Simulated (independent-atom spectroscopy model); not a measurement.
X-ray reflectivity of HfN / ZnSe / GaAs

Calculated: specular X-ray reflectivity by Parratt recursion with Névot-Croce roughness and Henke factors; no beam divergence or background; θ is the grazing angle of incidence, not 2θ. Photon energy 17479.3 eV; layers from the top.

```
layer  density (g/cm³)  thickness (nm)  roughness of its top (nm)
  HfN            13.23            2.39                        0.8
 ZnSe             4.91            10.1                       0.26
 GaAs             5.32       substrate                       0.83
```

```
θ (°)  log₁₀ R
 0.09    -0.04
 0.13    -0.10
 0.17    -0.64
 0.21    -0.90
 0.25    -1.18
 0.29    -1.40
 0.33    -1.58
 0.37    -1.79
 0.41    -2.01
 0.45    -2.22
 0.49    -2.43
 0.53    -2.65
 0.57    -2.90
 0.61    -3.16
 0.65    -3.40
 0.69    -3.65
 0.73    -3.91
 0.77    -4.14
 0.81    -4.31
 0.85    -4.41
 0.89    -4.47
 0.93    -4.51
 0.97    -4.56
 1.01    -4.61
 1.05    -4.67
 1.09    -4.74
 1.13    -4.82
 1.17    -4.90
 1.21    -4.98
 1.25    -5.07
 1.29    -5.16
 1.33    -5.25
 1.37    -5.33
 1.41    -5.42
 1.45    -5.50
 1.49    -5.58
 1.53    -5.67
 1.57    -5.75
 1.61    -5.83
 1.65    -5.91
 1.69    -5.98
 1.73    -6.06
 1.77    -6.14
 1.81    -6.22
 1.85    -6.30
 1.89    -6.38
 1.93    -6.46
 1.97    -6.54
 2.01    -6.62
 2.05    -6.70
```

The reflectivity stays below one half from 0.17° on. Away from its ends the grid shows no minima deeper than 0.02 in log₁₀ R, and log₁₀ R is -6.7 at 2.05°.
